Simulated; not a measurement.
The end point of a relaxation of GaAs. Space group P4/mmm (No. 123). Level of theory: r2SCAN (plane waves to 500 eV, PAW, scalar-relativistic).

```xyz
2
Lattice="2.6817 0.0000 0.0000 0.0000 2.6817 0.0000 0.0000 0.0000 5.4023" Properties=species:S:1:pos:R:3 pbc="T T T"
Ga     0.0000     0.0000     2.7012
As     0.0000     0.0000     0.0000
```

```json
{
  "volume_per_atom": "19.43 Å³",
  "density": "6.18 g/cm³",
  "band_gap": "no gap (metallic)",
  "Density of states at the Fermi level": "about 0.32 states/eV/atom (0.05 eV Fermi–Dirac broadening, 17×17×9 k-mesh)",
  "shortest_distances": "Ga–Ga 2.68 Å; As–As 2.68 Å; As–Ga 2.70 Å",
  "k-mesh": "17×17×9"
}
```

Band energies at high-symmetry points (eV from the Fermi level; labels of this space group; no spin-orbit coupling), from −5 eV up to 1.8 eV:

```
point                     energies
-----  ---------------------------
Γ                                –
X                -3.52 -2.89 -2.10
M       -3.62 -3.62 0.00 1.42 1.42
Z                       -1.14 0.41
R                            -3.24
A      -3.35 -3.35 -1.49 0.46 0.46
```

No spin polarisation in the result.

The run could not lose the symmetry of its start.

The first start was generated by placing the elements on the sites of a structure type. Materials Project lists a structure of GaAs in the same space group, P4/mmm (No. 123); the sites were not compared with it, nor with measured phases. Known forms of GaAs include space group No. 216.
